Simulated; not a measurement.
**Is this Mg3CdSe4 stable against decomposition?**

Method: DFT PBE, scalar-relativistic, plane waves, PAW. Settings: cutoff 420 eV, Γ-centred meshes spaced at most about 0.3 Å⁻¹ (2π included), Gaussian smearing. No spin polarisation.

Energies over the elements count from the elements' standard structures at the same level, with no fitted energy shifts.

Temperature and zero-point effects are left out. The reference form of Se is held partly by dispersion forces, which this level lacks.

The competitors are the elements and 15 reference phases of this chemical system (from databases or known types, among them CdSe, CdSe2, Mg15Cd, Mg2Cd, Mg3Cd, Mg5Cd, Mg5Se, Mg7Cd), relaxed at the same level; other known phases may be missing.

The candidate was reached from: Mg and Cd ordered on zinc blende sites.

```
Mg Cd Se
1.0
     4.28406    0.00000    0.00000
     0.00000    4.28406    0.00000
     0.00000    0.00000   12.03726
Mg Cd Se
3 1 4
Cartesian
  0.0000 0.0000 9.0835
  2.1420 2.1420 0.0000
  0.0000 0.0000 2.9538
  2.1420 2.1420 6.0186
  2.1420 0.0000 1.4769
  0.0000 2.1420 4.4186
  2.1420 0.0000 7.6186
  0.0000 2.1420 10.5603
```

The lowest competing mixture at this composition:

```
phase       space group             source  share of atoms  ΔE_f (eV/atom)
 CdSe   F-43m (No. 216)  Materials Project          0.2500          -0.633
 MgSe  P6_3mc (No. 186)  Materials Project          0.7500          -1.261
```

Problem. What are the hull's energy here, the candidate's formation energy and its margin?

Solution. The hull lies at -1.104 eV/atom, the weighted sum of the last column. The candidate has -1.098 eV/atom, which is 6 meV/atom above it. The candidate matches no cell in the subsets of the Crystallography Open Database and the Materials Project at hand. That margin is within the range where metastable phases are often made. Checks: phonons real on a 2×2×1 q mesh, imaginary between its points (to 12i cm⁻¹, which can come from the interpolation).
